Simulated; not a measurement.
Clean, relaxed (001) surface of Ag, space group P6_3/mmc (No. 194) (top face towards +c; atoms held fixed, by place in the list: 1, 2):

```
CELL_PARAMETERS angstrom
2.90370 0.00000 0.00000
-1.45185 2.51467 0.00000
0.00000 0.00000 26.49569
ATOMIC_POSITIONS crystal
Ag 0.66667 0.33333 0.32081
Ag 0.33333 0.66667 0.41040
Ag 0.66667 0.33333 0.49921
Ag 0.33333 0.66667 0.58802
Ag 0.66667 0.33333 0.67788
```

Method: DFT r2SCAN, scalar-relativistic, plane waves, PAW. Plane waves to 500 eV, a k mesh through Γ of 12×12×1 on the computed 5-atom cell and Gaussian smearing (0.10 eV); no spin polarisation. The cell repeats along c with a dipole correction in the vacuum.

The adsorption energy is E(slab + adsorbate) − E(slab) − E(free adsorbate, spin-polarised where open-shell). With the adsorbate the cell is lengthened along c to keep the vacuum.

Q: N (atom) is put at the hollow (Ag-Ag-Ag) at (0.00, 0.00) site, one adsorbate per 7.3 Å². What structure does it relax to?

A: E_ads = -0.61 eV. Contacts: N–Ag 2.08 Å.

```
CELL_PARAMETERS angstrom
2.90370 0.00000 0.00000
-1.45185 2.51467 0.00000
0.00000 0.00000 28.49569
ATOMIC_POSITIONS crystal
Ag 0.66667 0.33333 0.29829
Ag 0.33333 0.66667 0.38160
Ag 0.66667 0.33333 0.46430
Ag 0.33333 0.66667 0.54744
Ag 0.66667 0.33333 0.63219
N 0.00000 0.00000 0.67518
```

Each end is the local minimum or symmetric point that its start leads to. This isn't the usual crystal structure of Ag.

For at least one of the starts the bottom face's work function also shifts by over 0.1 eV: the slab is too thin to screen the adsorbate, so the work functions aren't converged with thickness.

The adsorbed runs have no spin polarisation, so weakly bound open-shell ends lie too high.

Wall times, where recorded: r2SCAN cell relaxation (2 atoms), 56 s on 2 threads; r2SCAN relaxation (3 runs, 5 to 6 atoms), 23 to 69 s each on 2 threads; r2SCAN single point, 11 min on 4 threads. They ran on various AMD EPYC and Intel Xeon processors (where recorded). The times give a sense of scale, and aren't a controlled comparison. Some hosts were shared, and the program was a development build.
